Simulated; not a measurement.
One atom moved along a line in TaSiAs

Method: DFT r2SCAN, scalar-relativistic, plane waves, PAW. Cutoff 500 eV, Γ-centred 14×14×6 k-points, Gaussian smearing of 0.15 eV. Spin–orbit coupling is left out, which can shift energies with elements as heavy as these. No spin polarisation. Energies are free energies at this smearing, counted from the undisturbed cell; pressure is positive in compression.

The starting cell (relaxed at this level; it needn't be the usual structure):

```yaml
crystal:
  lattice:
    - [3.50140, 0.00000, 0.00000]
    - [0.00000, 3.50140, 0.00000]
    - [0.00000, 0.00000, 7.87288]
  atoms:
    - { symbol: Ta, position: [0.50000, 0.00000, 0.25446] }
    - { symbol: Ta, position: [0.00000, 0.50000, 0.74554] }
    - { symbol: Si, position: [0.00000, 0.00000, 0.00000] }
    - { symbol: Si, position: [0.50000, 0.50000, 0.00000] }
    - { symbol: As, position: [0.50000, 0.00000, 0.61281] }
    - { symbol: As, position: [0.00000, 0.50000, 0.38719] }
```

Atom 3 (Si) is moved by x along the Cartesian unit vector (0.000, 0.000, 1.000); the cell and all other atoms stay fixed. The cell is metallic on the mesh throughout.

```tsv
x (Å)	ΔE (meV/cell)	force along x on the moved atoms (eV/Å)	pressure (GPa)
-0.4500	1308.9	6.11	4.9
-0.2700	454.3	?	?
0.0000	0.0	0.00	0.0
0.3600	821.5	-4.73	3.1
```

Q: Give the withheld values.

A: force along x on the moved atoms (eV/Å) at x (Å) = -0.2700: 3.44; pressure (GPa) at x (Å) = -0.2700: 1.7.

Cost: 4 runs of about 14 core-minutes in all, on Arm Neoverse V1 (shared hosts).